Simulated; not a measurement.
MoW (rock salt), relaxed with PBE (plane waves, PAW): a = b = c = 5.2402 Å, α = β = γ = 90.00°.

| Property | Result |
|---|---|
| ΔH_f (eV/atom) | 1.31 |
| B₀ by P(V) fit (GPa) | 200 |

**Question.** The same phase is relaxed and computed with PBEsol in the same code. What are the cell and these values now?

**Answer.** a = b = c = 5.1799 Å, α = β = γ = 90.00°.

ΔH_f (eV/atom): 1.36
B₀ by P(V) fit (GPa): 219

Typed or built starts, not in the databases checked: MoW, rock salt. Unstable at this level: MoW, rock salt with PBEsol. All cells were relaxed under the symmetry of their starts (and spin orders); stability against distortions was not tested throughout. Named crystals with no word on spin ran without spin polarisation. Scalar-relativistic: spin–orbit coupling is off unless named, which matters more the heavier the elements.

Potentials: the earlier of the program's two PAW sets. The files were generated under PBE; for other functionals the program regenerates the frozen cores, and for LDA and PBEsol the local potential too.

The program is a plane-wave DFT code.

Formation energies count from the lowest solids of the elements computed at the same level, not from gases.
